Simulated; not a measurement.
TlI:
Space group Cmcm (No. 63); a = 4.755 Å, b = 13.496 Å, c = 5.292 Å, α = β = γ = 90.00°

```
atom  site  symmetry       x       y       z
----  ----  --------  ------  ------  ------
Tl      4c       m2m  0.0000  0.3825  0.2500
I       4c       m2m  0.0000  0.1332  0.2500
```
(The calculation used a cell of 4 atoms; values per cell refer to that cell.)

Relaxed at zero pressure with DFT-PBE with PAW potentials.

The volume is lowered by 6 % and shape and atoms relax at that volume. What pressure results, and how do the axes share the change?

0.7 GPa; a -2.3 %, b -3.2 %, c -0.6 %; the energy rises by 5 meV/atom.

Give the new structure.


Space group Cmcm (No. 63); a = 4.644 Å, b = 13.061 Å, c = 5.262 Å, α = 90.00°, β = 90.00°, γ = 90.00°

| atom | site | symmetry | x | y | z |
|---|---|---|---|---|---|
| Tl | 4c | m2m | 0.0000 | 0.3894 | 0.2500 |
| I | 4c | m2m | 0.0000 | 0.1333 | 0.2500 |

The phase is kept; no other phase was compared at this pressure.

The first step of the workflow began from a Materials Project structure, measured or hypothetical; the Crystallography Open Database files this formula in space group No. 63, but the cells were not matched. Its standing as an ambient phase is unchecked. Symmetry was held in the PBE relaxation; its stability against distortions is not shown here. A crystal of weakly bound layers computed without a dispersion correction: the cell and the soft elastic constants depend strongly on that. Scalar-relativistic: spin–orbit coupling is off unless named, which matters more the heavier the elements.

Potentials: the later of the program's two PAW sets.
